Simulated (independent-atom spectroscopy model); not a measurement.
**Ca₃TlN: ion backscattering**

Material: Ca₃TlN, density 4.626 g/cm³ (from a DFT-relaxed cell). Simulated ion backscattering from a thin film (Rutherford cross sections with L'Ecuyer screening, mean atomic weights, no energy loss or resonances); ideal resolution, and atoms about as light as the ion give no peak.

Conditions: 2 MeV ⁴He ions, scattering angle 170°.

```tsv
energy (keV)	assignment	relative intensity	kinematic factor	cross section (b/sr)
623	N	0.64	0.3113	0.0545
1344	Ca	18.2	0.6718	0.515
1850	Tl	100.0	0.9252	8.48
```

Q: How do the shares of the listed intensity compare with the atomic fractions?

A: Tl: 84.1 % of the intensity, 20.0 % of the atoms; Ca: 15.3 % of the intensity, 60.0 % of the atoms; N: 0.5 % of the intensity, 20.0 % of the atoms. The Rutherford cross section grows roughly as Z².
